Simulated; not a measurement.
Relaxed-ion elastic tensor of C (diamond, Fd-3m) in GPa (Voigt order), PBEsol in a plane-wave PAW code; density 3.56 g/cm³, 5.61 Å³ per atom.

```tsv
	1	2	3	4	5	6
1	1070	140	140	0.0	0.0	0.0
2	140	1070	140	0.0	0.0	0.0
3	140	140	1070	0.0	0.0	0.0
4	0.0	0.0	0.0	573	0.0	0.0
5	0.0	0.0	0.0	0.0	573	0.0
6	0.0	0.0	0.0	0.0	0.0	573
```

Problem. Is the crystal mechanically stable?

Solution. Yes: the smallest eigenvalue of C is 573 GPa.

Problem. Work out the Voigt, Reuss and Hill averages.

Solution. K_V = 450, K_R = 450, K_H = 450; G_V = 530, G_R = 524, G_H = 527 GPa.

Problem. Give Young's modulus, Poisson's ratio, Pugh's ratio and the universal anisotropy index.

Solution. E = 9KG/(3K + G) = 1140 GPa; ν = 0.08; K/G = 0.85 (brittle by the Pugh limit of 1.75); A_U = 5G_V/G_R + K_V/K_R − 6 = 0.05.

Problem. Estimate the sound speeds and the Debye temperature.

Solution. v_l = √((K + 4G/3)/ρ) = 18000 m/s, v_t = √(G/ρ) = 12200 m/s, mean 13300 m/s; Θ = (h/k)(3n/4πV)^(1/3) v_m = 2230 K.

Problem. Give the Zener ratio and Young's modulus along [100], [110] and [111].

Solution. A = 2C44/(C11 − C12) = 1.23; 1/E = S11 − 2(S11 − S12 − S44/2)Γ with Γ = 0, 1/4, 1/3 gives 1040, 1160, 1210 GPa.

Problem. Solve the Christoffel equation for the three sound speeds along [100], [110], [111].

Solution. Eigenvalues of C_ijkl n_j n_l equal ρv². In km/s, slowest first: [100] 12.70, 12.70, 17.35; [110] 11.44, 12.70, 18.20; [111] 11.87, 11.87, 18.48.

The cell was relaxed with PBEsol under the symmetry of its start.

Potentials: the earlier of the program's two PAW sets. The files were generated under PBE; for other functionals the program regenerates the frozen cores, and for LDA and PBEsol the local potential too.
